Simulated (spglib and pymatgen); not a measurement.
Film: LaSi2, I4₁/amd, origin choice 1 (No. 141), a = b = 4.3883 Å, c = 13.6102 Å, α = β = γ = 90.00°.

Substrate: Cu, Fm-3m (No. 225), a = b = c = 3.5774 Å, α = β = γ = 90.00°; face (110).

**Question.** Find a small coincidence cell for low-index faces of LaSi2 on Cu (110), and its misfit.

**Answer.** This is not unique; one that fits is lattice matching after Zur and McGill, cells up to 250 Å², about 3 % in length and 1 % in angle, strain as put on the film; geometry alone, chemistry at the interface ignored.

```
film face  film meshes  substrate meshes  area (Å²)  side 1 (Å)  side 2 (Å)  angle (°)  strain 1 (%)  strain 2 (%)
---------  -----------  ----------------  ---------  ----------  ----------  ---------  ------------  ------------
(001)                7                15      135.7        4.38       30.98       90.0          -0.2          +0.9
(100)                4                27      244.3        4.38       55.77       90.0          -0.2          +2.4
(110)                5                23      208.1        7.59       27.48       86.5          +1.5          -2.9
(101)                6                21      190.0        4.38       43.37       90.0          -0.2          +1.1
```

Cu: Coordinates from mp-30 of the Materials Project (computed, not measured).

Coordinates from mp-2062 of the Materials Project (computed, not measured). Worked out with spglib and pymatgen to 0.01 Å.
